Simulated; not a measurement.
A plane-wave DFT run (scalar-relativistic PAW potentials unless the input names others): input and command.

```yaml
crystal:
  lattice:
    - [7.7320901285, -0.0196878982, 0.0]
    - [-1.9415476421, 3.3628591615, 0.0]
    - [0.0, 0.0, 3.8308690157]
  atoms:
    - { symbol: "Y", position: [-0.0096807015, -0.0096807015, 0.0] }
    - { symbol: "Y", position: [0.5104217254, 0.0104217254, 0.0] }
    - { symbol: H, position: [0.6638220181, 0.6638220181, 0.0] }
    - { symbol: Se, position: [0.3235941013, 0.3235941013, 0.5] }
    - { symbol: Se, position: [0.8451761901, 0.3451761901, 0.5] }
basis:
  ecutwfc: 500
kpoints:
  mp_grid: { grid: [10, 10, 8] }
hamiltonian:
  xc: r2scan
scf:
  occupations: { method: gaussian, width: 5.0 }
  max_iter: 80
output:
  forces: true
  eigenvalues: true
  stress: true
```

```bash
dft run input.yaml --threads 2 --pin off --max-ram 5120MiB --backend cpu --events-out ev --progress --plain --runs-dir out
```

Abridged log:
```
band count auto-derived: 66 (N_el = 55.0; filled up to band 28; 33 by the electrons, moments and atoms)
Pseudopotentials: kind: paw
Pseudopotential: Y, paw, valence charge 11, recommended cutoff 500 eV (meta_gga)
Pseudopotential: H, paw, valence charge 1, recommended cutoff 500 eV (meta_gga)
Pseudopotential: Se, paw, valence charge 16, recommended cutoff 500 eV (meta_gga)
Functional definition: r2SCAN
Crystal: 5 atoms, lattice volume = 99.464 Å³
Basis set: ecut = 500 eV, 2487 PW (Γ), exchange–correlation on 240×120×120 points (64 copies of the dense FFT grid, shifted against one another)
Bands: 66, of which v1, the nominal top of the filled ones, is band 28 counted from 1 (27 counted from 0)
Symmetry: 4 space group operations
Space group: Pmm2 (ITA 25), of the structure as read, at distance tolerance 4.6e-5 Å
k-points: 180 of 800 (time reversal used)
Initial density: superposition of atomic densities (neutral atoms: chi_scale 0, normalization atom), corrected by the library's trained network
Initial wavefunctions: pseudopotential atomic-orbital guess
Functional: x = r2scan, c = r2scan; τ floored in thin density (d = 2e-4 eV/Å³)
SCF iter   1: F=—  HF=-18711.990422 eV  |F-HF|=—  |Δ(HF+E_count)|=         —  Δρ=2.93e-2  dr2=1.89e0  dr2_τ=1.01e-1  ethr=1.77e-3  ⟨swp⟩=9.5  Hψ=72504  notcnv=0
SCF iter   2: F=—  HF=-18711.682193 eV  |F-HF|=—  |Δ(HF+E_count)|=   3.08e-1  Δρ=1.43e-2  dr2=4.57e-1  dr2_τ=1.83e-2  ethr=1.77e-3  ⟨swp⟩=1.0  Hψ=13680  notcnv=0
SCF iter   3: F=—  HF=-18711.571103 eV  |F-HF|=—  |Δ(HF+E_count)|=   1.11e-1  Δρ=3.73e-3  dr2=2.00e-2  dr2_τ=6.68e-4  ethr=8.30e-4  ⟨swp⟩=1.3  Hψ=12823  notcnv=0
SCF iter   4: F=—  HF=-18711.569374 eV  |F-HF|=—  |Δ(HF+E_count)|=   1.73e-3  Δρ=1.67e-3  dr2=2.66e-3  dr2_τ=1.47e-4  ethr=3.64e-5  ⟨swp⟩=2.5  Hψ=17830  notcnv=0
SCF iter   5: F=—  HF=-18711.570025 eV  |F-HF|=—  |Δ(HF+E_count)|=   6.51e-4  Δρ=4.51e-4  dr2=3.11e-4  dr2_τ=7.77e-6  ethr=4.83e-6  ⟨swp⟩=2.1  Hψ=18450  notcnv=0
SCF iter   6: F=—  HF=-18711.570139 eV  |F-HF|=—  |Δ(HF+E_count)|=   1.13e-4  Δρ=1.35e-4  dr2=3.65e-5  dr2_τ=1.68e-6  ethr=5.65e-7  ⟨swp⟩=2.1  Hψ=14696  notcnv=0
SCF iter   7: F=—  HF=-18711.570143 eV  |F-HF|=—  |Δ(HF+E_count)|=   4.02e-6  Δρ=4.57e-5  dr2=3.10e-6  dr2_τ=5.18e-8  ethr=6.63e-8  ⟨swp⟩=2.4  Hψ=17433  notcnv=0
SCF iter   8: F=—  HF=-18711.570145 eV  |F-HF|=—  |Δ(HF+E_count)|=   2.19e-6  Δρ=1.22e-5  dr2=3.29e-7  dr2_τ=2.41e-9  ethr=5.63e-9  ⟨swp⟩=2.8  Hψ=18855  notcnv=0
SCF iter   9: F=-18711.570145 eV  HF=-18711.570145 eV  |F-HF|=8.52e-9  |Δ(HF+E_count)|=   1.45e-7  Δρ=4.42e-6  dr2=5.06e-8  dr2_τ=5.46e-10  ethr=1.82e-10  ⟨swp⟩=8.3  Hψ=47815  notcnv=0
SCF 1 converged in 9 iterations: F = -18711.570145 eV  dr2 = 5.06e-8
SCF converged after 9 iterations
Free energy (F): -18711.570145 eV
Harris-Foulkes:  -18711.570145 eV  (|F-HF|=8.52e-9)
Internal energy: -18685.044247 eV  (E = F + TS)
E sigma→0 (E₀):  -18698.307196 eV
Entropy (-TS):   -26.525898 eV (-5305.180 meV/atom)
Fermi energy:    10.913004 eV
--- Forces (eV/Å), atoms counted from 1 ---
  atom   1  Y      0.33933333     0.19591419     0.00000000
  atom   2  Y     -0.36172885    -0.20884425     0.00000000
  atom   3  H     -0.01870872    -0.01080148     0.00000000
  atom   4  Se     0.06600516     0.03810810     0.00000000
  atom   5  Se    -0.02489496    -0.01437311     0.00000000
--- Stress (GPa, compression-positive) ---
       15.720948       0.017273       0.000000
        0.017273      15.701002       0.000000
        0.000000       0.000000      18.382003
  P = ⅓ Tr σ = 16.6013 GPa (166.013 kbar)
```

Question: What should be changed?

Answer: The fault is a smearing of electronvolts (scf.occupations: {"method": "gaussian", "width": 0.1} → {"method": "gaussian", "width": 5.0}, the first being the value of the sound run). Setting it back cures it. The run converged all the same, with an energy at zero smearing 443 meV/atom above the reference's, pressure 16.60 GPa, largest force 0.418 eV/Å, no gap on the mesh, so convergence alone doesn't show that an input is right. A reference run on usual settings, whose relaxation ended at this geometry, converged, and the end of its own relaxation has pressure 0.00 GPa, largest force 0.002 eV/Å, no gap on the mesh.

Time: 87 s on 2 threads of Intel(R) Xeon(R) Platinum 8488C (Sapphire Rapids), with other jobs on the host, peak memory 1.5 GiB.